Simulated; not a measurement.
In r²SCAN (plane waves, PAW), B₆P in the trigonal phase (R-3m; B on 18h, B on 18h, P on 6c) relaxes to a = 5.980 Å, c = 11.828 Å. Against the elements it lies at -0.33 eV/atom, with no fitted shifts.

The Kohn–Sham gap is 2.67 eV (indirect). The valence maximum lies at T and the conduction minimum at L (3 equivalent valleys). HSE06 on the same cell gives 3.22 eV. Electrons at the band edge weigh 0.18, 0.52, 1.0 mₑ (principal values). The hole mass is 0.32, 1.0, 1.0 mₑ (principal values).

The bulk modulus is 206 GPa. Bader charges are B +0.13, P -0.79 e.

The first step of the workflow began from a Materials Project structure, measured or hypothetical; the Crystallography Open Database copy checked does not list it. Whether it is the stable phase at ambient conditions was not checked. The cell was relaxed with r²SCAN under the symmetry of its start; whether a distortion lowers the energy is not shown. The references are the lowest solids computed at this level, not always the standard phases.

Potentials: the later of the program's two PAW sets.
